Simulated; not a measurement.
Ga₂PN:
```
CELL_PARAMETERS angstrom
      3.50306     0.00000     0.00000
     -1.75153     3.03374     0.00000
      0.00000     0.00000     5.84365
ATOMIC_POSITIONS crystal
  Ga 0.00000 0.00000 0.46642
  Ga 0.66667 0.33333 0.03970
  P  0.00000 0.00000 0.86963
  N  0.66667 0.33333 0.37425
```

Relaxed with PBEsol. Special points in fractions of this cell's reciprocal vectors: Γ (0.000, 0.000, 0.000); M (0.500, 0.000, 0.000); K (0.333, 0.333, 0.000); A (0.000, 0.000, 0.500); L (0.500, 0.000, 0.500); H (0.333, 0.333, 0.500).

Problem. List the band energies nearest the Fermi level at these points for plane-wave PAW PBEsol.

Solution. In eV from the Fermi level; about four levels below and three above (degenerate sets whole), none deeper than 8.9 eV; points with the same levels are listed once.

| k | below | above |
|---|---|---|
| Γ | -2.81 -2.81 -1.54 -1.16 | 0.18 0.18 3.82 |
| M | -5.29 -4.03 -3.47 -1.46 | 1.37 2.71 3.14 |
| K | -6.01 -4.30 -3.95 -3.71 | 1.94 3.54 4.48 |
| A | -5.55 -4.96 -2.74 -2.74 | 0.03 0.03 0.68 |
| L | -3.84 -3.57 -2.74 -1.85 | 0.93 2.24 3.04 |
| H | -5.51 -4.60 -3.19 -2.17 | 2.29 2.98 3.34 |

Space group P3m1. The start of the workflow was typed in or built on a structure type; neither database checked (COD, Materials Project) lists it. Whether it is the stable phase at ambient conditions was not checked. The PBEsol relaxation kept the symmetry of its start; its stability against distortions is not shown here. Scalar-relativistic: spin–orbit coupling is off unless named, which matters more the heavier the elements.

Potentials: the earlier of the program's two PAW sets. The files were generated under PBE; for other functionals the program regenerates the frozen cores, and for LDA and PBEsol the local potential too.
